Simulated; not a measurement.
The relaxed structure here is a generated cell of VN: the first start was made by a random draw of sites in a space group, and the end was not matched to a known phase here, so it may be hypothetical. Known forms of VN include space group No. 225.

The end point of a relaxation of VN. Method: PBEsol (plane waves to 420 eV, PAW, scalar-relativistic).

```xyz
8
Lattice="-3.6744 3.6744 2.3108 3.6744 -3.6744 2.3108 3.6744 3.6744 -2.3108" Properties=species:S:1:pos:R:3 pbc="T T T"
N      5.4629     0.0000     0.0000
N      1.8860     0.0000     0.0000
N      0.0000     5.4629     0.0000
N      0.0000     1.8860     0.0000
V      3.6744     0.0000     0.0000
V      0.0000     0.0000     0.0000
V      0.0000     3.6744     0.0000
V      0.0000     0.0000     2.3108
```

Find the space group and the Wyckoff positions (tolerance 0.01 Å).

Space group I4/mmm (No. 139); a = b = 7.349 Å, c = 4.622 Å, α = β = γ = 90.00°

```tsv
atom	site	symmetry	x	y	z
N	8i	m2m.	0.0000	0.2566	0.0000
V	4c	mmm.	0.0000	0.5000	0.0000
V	2a	4/mmm	0.0000	0.0000	0.0000
V	2b	4/mmm	0.0000	0.0000	0.5000
```

Give the shortest distances between elements (the closest pairs, up to four, under 3.6 Å).

N–V 1.79 Å; V–V 2.31 Å; N–N 2.67 Å.

The volume per atom is 15.60 Å³. The band gap is no gap (metallic) and the density of states at the Fermi level is about 0.94 states/eV/atom (0.05 eV Fermi–Dirac broadening, 12×12×12 k-mesh). The magnetic moment is net 0.39 μB/atom, ferrimagnetic.

Spin state reached: ferrimagnetic (net 0.39 μB/atom), from parallel starting moments; other spin orders were not run from this start.

The run could not lower the symmetry of its start; a shaken copy of this end point relaxes with PBEsol to Cm (No. 8), 1.99 eV/atom lower.
